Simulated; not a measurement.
GaAgSe2 (chalcopyrite)

```
CELL_PARAMETERS angstrom
     -3.02290     3.02290     5.63288
      3.02290    -3.02290     5.63288
      3.02290     3.02290    -5.63288
ATOMIC_POSITIONS crystal
  Ag 0.75000 0.25000 0.50000
  Ag 0.00000 0.00000 0.00000
  Ga 0.25000 0.75000 0.50000
  Ga 0.50000 0.50000 0.00000
  Se 0.15361 0.12500 0.52861
  Se 0.59639 0.62500 0.47139
  Se 0.37500 0.84639 0.97139
  Se 0.87500 0.40361 0.02861
```

The slice is a (001) plane (indices of the conventional cell) through the point (0.596, 0.625, 0.471) (fractional), spanned by u = [101] and v = [011] in vectors of this cell: u (6.05 Å) and v (6.05 Å, at 90° to u). It covers one period; positions are fractions (u, v).

The numbers are results of PBE (plane waves to 420 eV, PAW, scalar-relativistic), not measurements. k mesh 8×8×8. Inside the PAW spheres the values are not all-electron values, and peaks at nuclei hang on which shells count as valence. GaAgSe2 was relaxed with its symmetry unable to fall. Relaxed GaAgSe2 has the space group of a phase filed in the COD or a table of measured cells, and wasn't matched to it further.

**Question.** Sketch the density of the lowest conduction band (whole band as if filled, smooth part) on this plane as a map.

**Answer.** 
```
|2011100000000000000000025885|
|3111100000000000000000013565|
|2111000000000000000000001333|
|1110000000000000000000000111|
|0000000000000000000000000000|
|0000000000000000000000000000|
|0000000000000000000000000000|
|0000000000000000000000000000|
|0000000000000000000000000000|
|0000000000000011111000000000|
|0000000000001112333210000000|
|0000000000001112366521000000|
|0000000000011101379741000000|
|0000000000011100379842000000|
|0000000000011101379741000000|
|0000000000001112366521000000|
|0000000000001112333210000000|
|0000000000000011111000000000|
|0000000000000000000000000000|
|0000000000000000000000000000|
|0000000000000000000000000000|
|0000000000000000000000000000|
|0000000000000000000000000000|
|1110000000000000000000000111|
|2111000000000000000000001333|
|3111100000000000000000013565|
|2011100000000000000000025885|
|1001110000000000000000136995|
```
Scale: ten equal steps from 0.001 (start of '0') to 0.130 (end of '9'), in the order '0123456789'. Values: density of the lowest conduction band (whole band as if filled, smooth part) in e/Å³. The map has 28 points along u (one character each, u = 0 at the left) and 28 along v (v = 0 in the bottom row).
